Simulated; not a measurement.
Input file for the program:

Input:
```yaml
crystal:
  lattice:
    - [7.6631990503, 0.0, 0.0]
    - [-3.8315995251, 6.6365250518, 0.0]
    - [0.0, 0.0, 2.9262578967]
  atoms:
    - { symbol: Si, position: [0.2310994417, 0.8249964308, 0.75] }
    - { symbol: Si, position: [0.7689005583, 0.1750035692, 0.25] }
    - { symbol: Si, position: [0.4061030109, 0.2310994417, 0.25] }
    - { symbol: Si, position: [0.5938969891, 0.7689005583, 0.75] }
    - { symbol: Si, position: [0.1750035692, 0.4061030109, 0.75] }
    - { symbol: Si, position: [0.8249964308, 0.5938969891, 0.25] }
    - { symbol: N, position: [0.3333333333, 0.6666666667, 0.75] }
    - { symbol: N, position: [0.6666666667, 0.3333333333, 0.25] }
    - { symbol: N, position: [0.9691719184, 0.6699997248, 0.75] }
    - { symbol: N, position: [0.0308280816, 0.3300002752, 0.25] }
    - { symbol: N, position: [0.2991721936, 0.9691719184, 0.25] }
    - { symbol: N, position: [0.7008278064, 0.0308280816, 0.75] }
    - { symbol: N, position: [0.3300002752, 0.2991721936, 0.75] }
    - { symbol: N, position: [0.6699997248, 0.7008278064, 0.25] }
kpoints:
  mp_grid: { grid: [4, 4, 9] }
basis: { xc_grid: 2 }
hamiltonian:
  xc: pbe
  pseudopotentials: { paw: { folder: ./paw }, kind: paw }
scf:
  occupations: { method: gaussian, width: 0.01 }
relax:
  f_tol: 0.01
  max_steps: 60
  cell: { stress_tol: 0.03 }
output: { eigenvalues: true }
```

Output (shortened):

```
Pseudopotential: Si, paw, valence charge 4
Pseudopotential: N, paw, valence charge 5
Functional definition: PBE
Crystal: 14 atoms, lattice volume = 148.821 Å³
Basis set: ecut = 420 eV, 2907 PW (Γ), exchange–correlation on 108×108×40 points (8 copies of the dense FFT grid, shifted against one another)
Bands: 46, of which v1, the nominal top of the filled ones, is band 32 counted from 1 (31 counted from 0)
Symmetry: 12 space group operations
Space group: P63/m (ITA 176), of the structure as read, at distance tolerance 5.3e-5 Å
k-points: 20 of 144
SCF iter   1: F=—  HF=-6912.946696 eV  |F-HF|=—  |Δ(HF+E_count)|=         —  Δρ=1.52e-1  dr2=3.64e1  ethr=3.10e-3  ⟨swp⟩=6.8  Hψ=4399  notcnv=0  defer=24
preconditioner: auto → Resta (q_TF=auto, 2.370 Å⁻¹)
SCF iter   2: F=—  HF=-6902.058787 eV  |F-HF|=—  |Δ(HF+E_count)|=    1.09e1  Δρ=4.88e-2  dr2=2.01e0  ethr=3.10e-3  ⟨swp⟩=3.8  Hψ=2464  notcnv=0  defer=157
SCF iter   3: F=—  HF=-6901.833879 eV  |F-HF|=—  |Δ(HF+E_count)|=   2.25e-1  Δρ=2.47e-2  dr2=5.04e-1  ethr=3.10e-3  ⟨swp⟩=1.1  Hψ=1051  notcnv=0  defer=159
SCF iter   4: F=—  HF=-6901.822074 eV  |F-HF|=—  |Δ(HF+E_count)|=   1.18e-2  Δρ=2.16e-3  dr2=8.43e-3  ethr=7.88e-4  ⟨swp⟩=2.2  Hψ=917  notcnv=0  defer=159
SCF iter   5: F=—  HF=-6901.829079 eV  |F-HF|=—  |Δ(HF+E_count)|=   7.01e-3  Δρ=1.56e-3  dr2=3.66e-3  ethr=1.32e-5  ⟨swp⟩=3.4  Hψ=1645  notcnv=0  defer=159
SCF iter   6: F=—  HF=-6901.828975 eV  |F-HF|=—  |Δ(HF+E_count)|=   1.04e-4  Δρ=3.83e-4  dr2=2.58e-4  ethr=5.72e-6  ⟨swp⟩=2.6  Hψ=1466  notcnv=0  defer=159
SCF iter   7: F=—  HF=-6901.829143 eV  |F-HF|=—  |Δ(HF+E_count)|=   1.68e-4  Δρ=8.26e-5  dr2=1.70e-5  ethr=4.03e-7  ⟨swp⟩=2.2  Hψ=1421  notcnv=0  defer=159
SCF iter   8: F=—  HF=-6901.828909 eV  |F-HF|=—  |Δ(HF+E_count)|=   2.34e-4  Δρ=1.99e-5  dr2=6.25e-7  ethr=2.65e-8  ⟨swp⟩=2.0  Hψ=1602  notcnv=0  defer=159
SCF iter   9: F=-6901.828911 eV  HF=-6901.828911 eV  |F-HF|=2.66e-8  |Δ(HF+E_count)|=   1.54e-6  Δρ=2.95e-6  dr2=1.24e-8  ethr=1.56e-10  ⟨swp⟩=17.6  Hψ=6160  notcnv=0
SCF 1 converged in 9 iterations: F = -6901.828911 eV  dr2 = 1.24e-8
relax step   1: F+E_penalty+E_count = -6901.82891071 eV  Δ(F+E_penalty+E_count) = +0.000e0 eV  max|allowed force component| = 1.659e-4 eV/Å  Δτ_max = 0.0000 Å  P = +0.001 GPa  Ω = 148.821 Å³  (9 SCF iters, dr2 threshold 1.00e-7 eV, accepted)
Crystal: 14 atoms, lattice volume = 148.821 Å³
iter 1 solved again at ethr=3.75e-7 eV; its pass at ethr=3.10e-3 eV (dr2=2.40e-4 eV) is discarded
SCF iter   1: F=—  HF=-6901.829188 eV  |F-HF|=—  |Δ(HF+E_count)|=         —  Δρ=4.92e-6  dr2=2.57e-8  ethr=3.75e-7  ⟨swp⟩=6.0  Hψ=7887  notcnv=0
preconditioner: auto → Resta (q_TF=auto, 2.370 Å⁻¹)
SCF iter   2: F=—  HF=-6901.828911 eV  |F-HF|=—  |Δ(HF+E_count)|=   2.77e-4  Δρ=2.83e-6  dr2=9.39e-9  ethr=4.02e-11  ⟨swp⟩=4.0  Hψ=2384  notcnv=0
SCF iter   3: F=—  HF=-6901.828911 eV  |F-HF|=—  |Δ(HF+E_count)|=   6.87e-9  Δρ=1.56e-6  dr2=3.18e-9  ethr=1.47e-11  ⟨swp⟩=2.8  Hψ=1463  notcnv=0
SCF iter   4: F=—  HF=-6901.828911 eV  |F-HF|=—  |Δ(HF+E_count)|=   7.53e-9  Δρ=4.30e-7  dr2=3.11e-10  ethr=4.97e-12  ⟨swp⟩=2.0  Hψ=1541  notcnv=0
SCF iter   5: F=—  HF=-6901.828911 eV  |F-HF|=—  |Δ(HF+E_count)|=  4.63e-10  Δρ=3.67e-7  dr2=1.02e-10  ethr=1.00e-12  ⟨swp⟩=2.0  Hψ=1321  notcnv=0
SCF iter   6: F=-6901.828911 eV  HF=-6901.828911 eV  |F-HF|=6.37e-12  |Δ(HF+E_count)|=  7.46e-11  Δρ=1.74e-7  dr2=2.45e-11  ethr=1.00e-12  ⟨swp⟩=4.6  Hψ=3008  notcnv=0
SCF 2 converged in 6 iterations: F = -6901.828911 eV  dr2 = 2.45e-11
relax step   2: F+E_penalty+E_count = -6901.82891072 eV  Δ(F+E_penalty+E_count) = -5.200e-9 eV  max|allowed force component| = 1.437e-4 eV/Å  Δτ_max = 0.0000 Å  P = +0.001 GPa  Ω = 148.821 Å³  stress off target by 4.92e-3 GPa  SCF on the basis re-selected at …
basis re-selected at this cell: Δ(F+E_penalty+E_count) = -5.200e-9 eV, ΔP =  0.000 GPa vs the last step
the relaxation is at rest under the 12 symmetry operations that the run kept from its start: a minimum is not shown …
SCF converged after 6 iterations
Free energy (F): -6901.828911 eV
Harris-Foulkes:  -6901.828911 eV  (|F-HF|=6.37e-12)
Internal energy: -6901.828911 eV  (E = F + TS)
E sigma→0 (E₀):  -6901.828911 eV
Fermi energy:    10.139234 eV
--- Per-component energies (eV) ---
  E_band       = 50.514971
  E_kinetic    = 1327.800628
  E_local      = -2044.068390  (includes V_loc(G=0)·N_el)
  E_nonlocal   = 403.914805
  E_hartree    = 722.357061
  E_xc         = -826.262290
  E_vxc        = -905.483331  (∫ρ·V_xc dr)
  E_paw        = -4097.937025  (= ΣΔE_a)
  E_vpaw       = -176.369972  (= ΣTr[D̂ρ^β])
  E_aug_tail   = 0.007233  (compensation charges beyond the density's cutoff)
  E_ewald      = -2387.640934
  E_smearing   =  0.000000  (= −TS)
  E_closure    =  0.000000  (closes the sum)
  Σ components = -6901.828911   (vs F -6901.828911, Δ=0.00e0)
  [band-id]    e_kinetic+e_local+e_nonlocal+2·e_hartree+e_vxc+e_vpaw+e_augmentation_tail = 50.515095   (vs E_band 50.514971, Δ=1.24e-4)
--- Forces (eV/Å), atoms counted from 1 ---
  atom   1  Si    -0.00011226     0.00008987     0.00000000
  atom   2  Si     0.00011226    -0.00008987     0.00000000
  atom   3  Si    -0.00013396    -0.00005228     0.00000000
  atom   4  Si     0.00013396     0.00005228     0.00000000
  atom   5  Si    -0.00002170    -0.00014215     0.00000000
  atom   6  Si     0.00002170     0.00014215     0.00000000
  atom   7  N      0.00000000     0.00000000     0.00000000
  atom   8  N      0.00000000     0.00000000     0.00000000
  atom   9  N      0.00014368    -0.00002938     0.00000000
  atom  10  N     -0.00014368     0.00002938     0.00000000
  atom  11  N      0.00009729     0.00010974     0.00000000
  atom  12  N     -0.00009729    -0.00010974     0.00000000
  atom  13  N     -0.00004640     0.00013913     0.00000000
  atom  14  N      0.00004640    -0.00013913     0.00000000
  max |Σ_I F_I| component: 3.44e-18 eV/Å
--- Stress (GPa, compression-positive) ---
       -0.000930       0.000002       0.000000
       -0.000002      -0.000930       0.000000
        0.000000       0.000000       0.004918
  P = ⅓ Tr σ = 0.0010 GPa (0.010 kbar)
--- Band table (eV; the first three rows and the last of 20) ---
  k-point 0: bands = ["-10.0413", "-8.6220", "-8.6220", "-7.9940", "-7.8532", "-7.8532", "-6.6430", "-6.3425", "-0.0118", "-0.0118", "0.0700", "0.7422", "0.7422", "2.2775", "2.2775", "3.1583", "3.4990", "4.0176", "4.0176", "4.1697", "4.1697", "4.7380", …
  k-point 1: bands = ["-9.8958", "-8.4910", "-8.4910", "-7.8928", "-7.7407", "-7.7407", "-6.5862", "-6.3214", "0.0062", "0.0062", "0.1654", "0.7661", "0.7661", "2.3301", "2.3301", "2.8781", "3.1662", "3.6020", "3.6020", "3.6693", "3.6693", "4.6001", "4.6586", …
  k-point 2: bands = ["-9.4727", "-8.1188", "-8.1188", "-7.6190", "-7.4350", "-7.4350", "-6.4465", "-6.3091", "-0.1213", "-0.1213", "0.4244", "0.6321", "0.6321", "1.6809", "2.3270", "2.3270", "2.7571", "2.7571", "2.7991", "3.0670", "3.0670", "3.7618", …
  k-point 19: bands = ["-7.8192", "-7.5966", "-7.2835", "-7.0129", "-6.8852", "-6.7536", "-6.3677", "-6.3337", "-1.0703", "-0.9518", "-0.6702", "-0.3246", "-0.0562", "0.2648", "1.1852", "1.7597", "1.9886", "2.2548", "3.0407", "3.2216", "3.4425", "3.5232", …
--- Relaxed structure (1 steps of the walk, 1 accepted, 1 SCFs on fresh bases) ---
  F+E_penalty+E_count = -6901.82891072 eV   max|allowed force component| = 1.437e-4 eV/Å   (the final SCF, on the basis selected at the relaxed cell)
  cell:  # Å, volume = 148.8207 Å³
    - [7.663199050290425, -2.886752986442455e-11, 0.0]
    - [-3.8315995251202124, 6.6365250518227255, 0.0]
    - [0.0, 0.0, 2.9262578967]
  atoms:
    - { symbol: Si, position: [0.23109944169999994, 0.8249964308, 0.75] }
    - { symbol: Si, position: [0.7689005583000001, 0.17500356919999996, 0.25] }
    - { symbol: Si, position: [0.4061030109, 0.23109944169999996, 0.25] }
    - { symbol: Si, position: [0.5938969891, 0.7689005582999999, 0.75] }
    - { symbol: Si, position: [0.17500356919999996, 0.40610301089999995, 0.75] }
    - { symbol: Si, position: [0.8249964308, 0.5938969891, 0.25] }
    - { symbol: N, position: [0.33333333333333326, 0.6666666666666667, 0.75] }
    - { symbol: N, position: [0.6666666666666667, 0.33333333333333326, 0.25] }
    - { symbol: N, position: [0.9691719184, 0.6699997248, 0.75] }
    - { symbol: N, position: [0.030828081599999974, 0.33000027519999997, 0.25] }
    - { symbol: N, position: [0.2991721935999999, 0.9691719184, 0.25] }
    - { symbol: N, position: [0.7008278064, 0.030828081599999998, 0.75] }
    - { symbol: N, position: [0.3300002752000001, 0.29917219359999997, 0.75] }
    - { symbol: N, position: [0.6699997248, 0.7008278064, 0.25] }
```

Cost: around 19 core-seconds (rough) on shared cores.

Space group P6_3/m. The cell was relaxed with PBE under the symmetry of its start.

Potentials: the earlier of the program's two PAW sets.

The program is a plane-wave DFT code.
